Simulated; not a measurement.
ZnSe:
```
CELL_PARAMETERS angstrom
      0.00000     2.78367     2.78367
      2.78367     0.00000     2.78367
      2.78367     2.78367     0.00000
ATOMIC_POSITIONS crystal
  Zn 0.00000 0.00000 0.00000
  Se 0.25000 0.25000 0.25000
```

Tensor components refer to the Cartesian frame of this cell.

Give the high-frequency dielectric tensor and the Born effective charge tensors of the independent atoms from DFPT, LDA in a plane-wave PAW code.


ε∞:
```
7.51  0.00  0.00
0.00  7.51  0.00
0.00  0.00  7.51
```
Z* of atom 1 (Zn), rows: field, columns: displacement, in e:
```
1.97  0.00  0.00
0.00  1.97  0.00
0.00  0.00  1.97
```
Z* of atom 2 (Se), rows: field, columns: displacement, in e:
```
-1.97   0.00   0.00
 0.00  -1.97   0.00
 0.00   0.00  -1.97
```

Space group F-43m (zinc blende). The cell was relaxed with LDA under the symmetry of its start. Scalar-relativistic: spin–orbit coupling is off unless named, which matters more the heavier the elements.

Potentials: the earlier of the program's two PAW sets. The files were generated under PBE; for other functionals the program regenerates the frozen cores, and for LDA and PBEsol the local potential too.
